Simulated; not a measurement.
# An added F started as a split pair with an As atom in zincblende InAs, 65 atoms, charge −1

Method: DFT, PBEsol, PAW, plane waves.

Command:

```sh
dft run in.yaml --threads 4 --pin off --max-ram 42750MiB --runs-dir r --events-out ev --progress --plain --backend cuda --devices 0, --max-vram 37GiB
```

The input less its lattice and atoms:

```yaml
crystal:
  symmetry: { detect: false }
kpoints:
  mp_grid: { grid: [1, 1, 1], shift: [0.25, 0.25, 0.25] }
hamiltonian:
  xc: pbesol
total_charge: -1
scf:
  occupations: { method: fermi_dirac, width: 0.01 }
relax:
  f_tol: 0.03
  max_steps: 80
  escape_saddle: false
  adjacent_minimum: "off"
output:
  forces: true
  eigenvalues: true
  populations: true
  charged_corrections: { epsilon: 15.1 }
```

Start:

```
In As F
1.0
    12.17468    0.00000    0.00000
     0.00000   12.17468    0.00000
     0.00000    0.00000   12.17468
In As F
32 32 1
Direct
  0.00161 0.99900 0.99989
  0.00098 0.00137 0.49948
  0.00050 0.50077 0.00101
  0.00074 0.50118 0.49849
  0.50140 0.99742 0.00131
  0.50082 0.00249 0.49838
  0.50030 0.49865 0.00074
  0.50321 0.49806 0.50033
  0.24942 0.25229 0.99821
  0.24817 0.25235 0.49773
  0.25043 0.74842 0.99954
  0.24970 0.74850 0.50122
  0.75120 0.25017 0.99954
  0.75086 0.25072 0.50061
  0.75075 0.75115 0.99924
  0.75014 0.75106 0.49893
  0.24883 0.00381 0.25131
  0.24849 0.00272 0.75111
  0.24524 0.50077 0.24923
  0.25178 0.49932 0.75125
  0.74753 0.99819 0.24818
  0.75204 0.00070 0.75072
  0.75106 0.50190 0.24855
  0.75158 0.50175 0.74633
  0.99817 0.24893 0.25284
  0.99788 0.24978 0.74802
  0.99909 0.74916 0.25310
  0.00243 0.74868 0.74873
  0.50102 0.24978 0.25175
  0.50359 0.24804 0.75244
  0.50319 0.74913 0.24874
  0.49698 0.74908 0.75291
  0.12400 0.12476 0.12385
  0.12423 0.12557 0.62444
  0.12559 0.62876 0.12607
  0.12507 0.62747 0.62654
  0.62519 0.12625 0.12394
  0.62316 0.12270 0.62526
  0.62535 0.62558 0.12582
  0.57121 0.57012 0.62311
  0.37460 0.37643 0.12709
  0.37678 0.37494 0.62776
  0.37368 0.87235 0.12782
  0.37582 0.87599 0.62739
  0.87230 0.37191 0.12862
  0.87670 0.37746 0.62632
  0.87700 0.87489 0.12456
  0.87189 0.87441 0.62292
  0.37451 0.12598 0.37567
  0.37330 0.12225 0.87535
  0.37404 0.62702 0.37405
  0.37634 0.62273 0.87557
  0.87810 0.12443 0.37255
  0.87757 0.12328 0.87551
  0.87345 0.62650 0.37525
  0.87483 0.62457 0.87599
  0.12593 0.37646 0.37520
  0.12883 0.37398 0.87509
  0.12229 0.87685 0.37565
  0.12418 0.87193 0.87593
  0.62770 0.37253 0.37472
  0.62519 0.37593 0.87338
  0.62405 0.87489 0.37574
  0.62283 0.87410 0.87538
  0.68200 0.67961 0.62343
```

Steps:

```tsv
step	energy less the first (eV)	largest force component (eV/Å)
start	0.000	15.119
1	-3.873	3.587
2	-4.850	1.453
3	-5.124	0.648
4	-5.287	0.494
5	-5.475	0.335
6	-5.587	0.241
7	-5.620	0.393
8	-5.660	0.134
9	-5.675	0.111
10	-5.695	0.107
11	-5.722	0.122
12	-5.743	0.068
13	-5.757	0.178
14	-5.774	0.065
15	-5.790	0.101
16	-5.803	0.086
17	-5.827	0.108
18	-5.925	0.345
19	-6.160	0.635
20	-6.531	0.878
21	-6.929	0.779
22	-7.155	0.295
23	-7.282	0.062
24	-7.287	0.034
25	-7.288	0.010
```

A structure on the way, about -5.76 eV from the start:

```
In As F
1.0
    12.17468    0.00000    0.00000
     0.00000   12.17468    0.00000
     0.00000    0.00000   12.17468
In As F
32 32 1
Direct
  0.99822 0.00072 0.99976
  0.00439 0.00712 0.49735
  0.99762 0.49903 0.99732
  0.00295 0.50074 0.49895
  0.49899 0.99922 0.99713
  0.50010 0.00347 0.50213
  0.49887 0.49797 0.99285
  0.49775 0.49955 0.49177
  0.24823 0.24944 0.99948
  0.24553 0.24481 0.50221
  0.24282 0.74849 0.00642
  0.24932 0.75108 0.49977
  0.74347 0.24376 0.00613
  0.74981 0.25190 0.49922
  0.74923 0.74961 0.99677
  0.77605 0.76561 0.49017
  0.25076 0.99994 0.24884
  0.24815 0.00008 0.75273
  0.24874 0.49725 0.24880
  0.25533 0.50129 0.74958
  0.74767 0.99458 0.25475
  0.74858 0.00444 0.74946
  0.74845 0.50050 0.24456
  0.74788 0.51040 0.73569
  0.99809 0.25131 0.24849
  0.99629 0.25312 0.75221
  0.99927 0.75120 0.24786
  0.99815 0.75057 0.74995
  0.49738 0.24979 0.24914
  0.49887 0.25854 0.75255
  0.49904 0.74872 0.24706
  0.49705 0.75103 0.74690
  0.12372 0.12481 0.12527
  0.12200 0.12576 0.63005
  0.11987 0.62125 0.12747
  0.12552 0.62609 0.62567
  0.62111 0.11774 0.13080
  0.62324 0.13019 0.62605
  0.62239 0.62454 0.12065
  0.54428 0.55259 0.68958
  0.37462 0.37504 0.12241
  0.36976 0.37138 0.61888
  0.37423 0.87514 0.12354
  0.37279 0.87848 0.62414
  0.87329 0.37343 0.12229
  0.87551 0.37737 0.62243
  0.87233 0.87488 0.12402
  0.88378 0.88810 0.62732
  0.37362 0.12475 0.37500
  0.37470 0.12645 0.87399
  0.37170 0.62616 0.37114
  0.36914 0.63150 0.88102
  0.87325 0.12570 0.37325
  0.87249 0.12649 0.87760
  0.87777 0.62215 0.36924
  0.87344 0.62348 0.87284
  0.12499 0.37229 0.37465
  0.12581 0.37641 0.87366
  0.12452 0.87594 0.37347
  0.12301 0.87422 0.87721
  0.62553 0.37488 0.37058
  0.63282 0.37354 0.87795
  0.62174 0.86929 0.38084
  0.62430 0.87527 0.87128
  0.76654 0.65736 0.62548
```

End:

```
In As F
1.0
    12.17468    0.00000    0.00000
     0.00000   12.17468    0.00000
     0.00000    0.00000   12.17468
In As F
32 32 1
Direct
  0.99821 0.99794 0.99804
  0.99707 0.00291 0.49943
  0.99709 0.49935 0.00302
  0.98945 0.50772 0.50784
  0.49607 0.00002 0.00009
  0.49784 0.99907 0.49854
  0.49784 0.49846 0.99915
  0.49451 0.49969 0.49978
  0.24627 0.24975 0.00013
  0.24534 0.25147 0.49861
  0.24424 0.75193 0.99809
  0.24919 0.75080 0.49946
  0.74474 0.25151 0.99918
  0.74594 0.24822 0.49980
  0.74559 0.75079 0.00307
  0.75408 0.74308 0.50790
  0.24630 0.00001 0.24986
  0.24425 0.99793 0.75206
  0.24537 0.49845 0.25164
  0.24919 0.49934 0.75090
  0.74473 0.99903 0.25168
  0.74561 0.00294 0.75090
  0.74600 0.49965 0.24834
  0.75408 0.50775 0.74321
  0.99842 0.25124 0.25133
  0.99687 0.24781 0.75073
  0.99687 0.75062 0.24798
  0.98636 0.74013 0.74021
  0.49631 0.25002 0.25016
  0.49751 0.25127 0.75226
  0.49754 0.75223 0.25135
  0.49408 0.75060 0.75073
  0.12081 0.12448 0.12461
  0.12328 0.12519 0.62519
  0.12329 0.62505 0.12537
  0.12855 0.62481 0.62486
  0.62131 0.12489 0.12504
  0.61945 0.12538 0.62514
  0.61944 0.62499 0.12555
  0.61557 0.62512 0.62527
  0.37119 0.37501 0.12502
  0.37166 0.37322 0.62516
  0.37077 0.87456 0.12454
  0.37154 0.87702 0.62513
  0.87130 0.37321 0.12545
  0.87146 0.36930 0.62524
  0.87135 0.87701 0.12533
  0.87104 0.88230 0.62489
  0.37115 0.12497 0.37511
  0.37075 0.12450 0.87466
  0.37170 0.62504 0.37329
  0.37151 0.62499 0.87715
  0.87129 0.12541 0.37330
  0.87131 0.12522 0.87715
  0.87144 0.62508 0.36944
  0.87105 0.62478 0.88243
  0.11798 0.37859 0.37873
  0.12122 0.37510 0.87505
  0.12124 0.87494 0.37521
  0.11571 0.86935 0.86954
  0.62136 0.37512 0.37520
  0.62495 0.37869 0.87170
  0.62496 0.87155 0.37884
  0.62142 0.87489 0.87504
  0.87284 0.62650 0.62669
```

The calculation finished and met its thresholds.

Time: 86 s of wall time on one NVIDIA H100 with 4 processor threads, on a host shared with other runs; peak host memory 1.8 GiB.

How much energy did the relaxation gain, and which atom moved most?

7.29 eV in 25 steps, from a start with small random displacements (neighbours that lie too close to an added atom are first pushed off); atom 65 (F) moved 2.41 Å, the median atom 0.06 Å (drift of the whole cell removed).

The one k point has no symmetry partners, which can distort the end along one axis.
